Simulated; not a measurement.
The relaxed structure here is a generated cell of TiB2: the first start was made by placing the elements on the sites of a structure type, and the end was not matched to a known phase here, so it may be hypothetical. Known forms of TiB2 include space group No. 191.

A relaxed structure of TiB₂. Space group Cmme (No. 67). Level of theory: r2SCAN (plane waves to 500 eV, PAW, scalar-relativistic).

Space group Cmme (No. 67); a = 4.761 Å, b = 5.641 Å, c = 4.423 Å, α = β = γ = 90.00°

```tsv
atom	site	symmetry	x	y	z
Ti	4g	mm2	0.0000	0.7500	0.1505
B	8m	m..	0.0000	0.1062	0.3596
```
(The calculation used a cell of 6 atoms; values per cell refer to that cell.)

```yaml
volume_per_atom: 9.90 Å³
band_gap: zero (metallic)
Density of states at the Fermi level: about 0.25 states/eV/atom (0.05 eV Fermi–Dirac broadening, 13×13×11 k-mesh)
shortest_distances: B–B 1.62 Å; B–Ti 2.21 Å; Ti–Ti 2.73 Å
k-mesh: 13×13×11
```

Band energies at high-symmetry points (eV from the Fermi level; labels of this space group; no spin-orbit coupling), from −5 eV up to 2.4 eV:

```tsv
point	energies
Γ	-4.77 -4.03 -3.73 -3.09 -1.24 -1.06 0.37 0.91 1.07 1.12 1.15
Y	-3.64 -3.33 -2.50 -2.30 -1.27 -0.83 -0.30 1.76 2.02
C0	-3.52 -3.27 -2.55 -2.29 -1.51 -1.16 -0.28 1.83 2.34
Σ0	-3.52 -3.27 -2.55 -2.29 -1.51 -1.16 -0.28 1.83 2.34
Z	-4.86 -4.67 -2.65 -2.18 -2.13 -2.06 0.17 0.21 0.40 0.90 1.53
A0	-4.66 -4.54 -3.97 -1.61 -0.68 0.23 0.77 1.21 1.74 1.87
E0	-4.66 -4.54 -3.97 -1.61 -0.68 0.23 0.77 1.21 1.74 1.87
T	-4.82 -4.47 -4.02 -1.50 -0.59 0.22 0.77 1.05 1.87 1.90 2.41
```

The calculation was run without spin polarisation, so magnetic order was not tested.

The run could not lose the symmetry of its start, so the end can be a saddle point.

It was reached from a disturbed copy of a I4/mmm (No. 139) cell, against which it lies -0.39 eV/atom.
